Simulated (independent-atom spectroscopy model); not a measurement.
Simulated for a thin specimen: atoms × partial cross section (first Born approximation, Dirac-Hartree-Slater continuum), single scattering, no white lines or giant resonances. Listed are K, p, d and f edges from 35 to 3200 eV; where a pair is split by more than 0.35 of the window only the lower edge is given, and overlap of windows is ignored. Conditions: 200 keV beam, collection semi-angle 10 mrad, window 50 eV.

**Question.** Every element of the compound shows at least one peak. Which elements are present, and in what ratio?

```
edge (eV)  relative intensity
       83               100.0
      137                22.3
      412                 2.7
      532                 2.0
      644                 1.3
     2484                0.17
     3066               0.035
```

In this model the signal per atom, relative to the largest, is 1.00 for the peak at 83, 0.0409 for the peak at 532.

**Answer.** Pb₂O. Assignments: 83 Pb O3, 137 Pb N6,7, 412 Pb N5, 532 O K, 644 Pb N3, 2484 Pb M5, 3066 Pb M3. Intensity over signal per atom gives Pb 100.0/1.00 ≈ 100, O 2.0/0.0409 ≈ 50, in the ratio 2 : 1.
